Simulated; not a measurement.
Consider the following.

Cu3Pt (Cu3Au type, Pm-3m), a = 3.7282 Å, b = 3.7282 Å, c = 3.7282 Å, α = 90.00°, β = 90.00°, γ = 90.00°.

This is the PBE-relaxed structure.

Problem. All from DFT-PBE with PAW potentials, unless another level is named. Predict the density of states at the Fermi level.

Solution. 0.54 states/eV per atom (mean over ±0.08 eV).

Problem. Next, the formation energy from the elements (no fitted shifts)?

Solution. -0.14 eV/atom.

The first step of the workflow began from a Materials Project structure, measured or hypothetical; the Crystallography Open Database files this formula in space group No. 221, but the cells were not matched. Whether it is the stable phase at ambient conditions was not checked. Symmetry was held in the PBE relaxation; whether a distortion lowers the energy is not shown. The run is not spin-polarised. The references are the lowest solids computed at this level, not always the standard phases. Scalar-relativistic: spin–orbit coupling is off unless named, which matters more the heavier the elements.

Potentials: the later of the program's two PAW sets.
